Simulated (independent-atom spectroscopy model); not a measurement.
Eu₂Ti₂O₇: X-ray fluorescence

Material: Eu₂Ti₂O₇, density 6.36 g/cm³ (from a DFT-relaxed cell). Calculated with the Sherman equation for a thick sample under monochromatic light: primary fluorescence only, ideal detector. Only a fixed set of main lines is modelled (Kα, Kβ; from Sc Lℓ, Lη, Lα, Lβ1-4,6,15, Lγ1-3; from Gd Mα and Mβ, which are rough), and Siegbahn partners within 80 eV are merged at their weighted mean. Lines under 1 keV or 0.3 % are left out.

Conditions: 12 keV photons, incidence 60°, take-off 40° from the surface.

```csv
energy (keV),assignment,relative intensity,depth (μm)
4.509,"Ti Kα1,2",34.4,2.6
4.932,"Ti Kβ1,3",5.3,3.1
5.177,Eu Lℓ,3.2,2.5
5.817,Eu Lη,1.6,3.1
5.843,"Eu Lα1,2",100.0,3.2
6.438,Eu Lβ4,9.5,3.8
6.457,Eu Lβ1,71.1,3.9
6.571,Eu Lβ3,14.2,4.0
6.617,Eu Lβ6,1.2,4.0
6.844,"Eu Lβ2,15",22.5,4.3
7.484,Eu Lγ1,9.6,3.0
7.784,"Eu Lγ2,3",3.9,2.7
```

The depth is the 1/e sampling depth of each line in this geometry.

No peak is listed for O: its lines are not excited, lie outside the range or fall under the cut.
